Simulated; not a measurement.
AlMo$_{2}$C in space group P6_3/mmc (No. 194; Al on 2d, Mo on 4f, C on 2a), PBEsol (plane waves, PAW), all energies at zero smearing, with the estimated change up to a 700 eV cutoff added, with one set of potentials and settings (totals compare only within such a set). Cell of 8 atoms (2 Al, 4 Mo, 2 C): -21134.186 eV.

| element | reference phase | E (eV/atom) |
|---|---|---|
| Al | Fm-3m, 1 atoms in the cell | -524.5512 |
| Mo | Im-3m, 1 atoms in the cell | -4897.5018 |
| C | P6_3/mmc, 4 atoms in the cell | -246.6953 |

Formation energy per atom, worked out: (-21134.186 − 2×(-524.5512) − 4×(-4897.5018) − 2×(-246.6953))/8 = -0.211 eV/atom (-20 kJ per mol of atoms), at 0 K, without zero-point energy or fitted corrections.

The start of the workflow was typed in or built on a structure type; neither database checked (COD, Materials Project) lists it. Whether it is the stable phase at ambient conditions was not checked. Symmetry was held in the PBEsol relaxation; whether a distortion lowers the energy is not shown. No spin polarisation was allowed. The references are the lowest solids computed at this level, not always the standard phases.

Potentials: the earlier of the program's two PAW sets. The files were generated under PBE; for other functionals the program regenerates the frozen cores, and for LDA and PBEsol the local potential too.
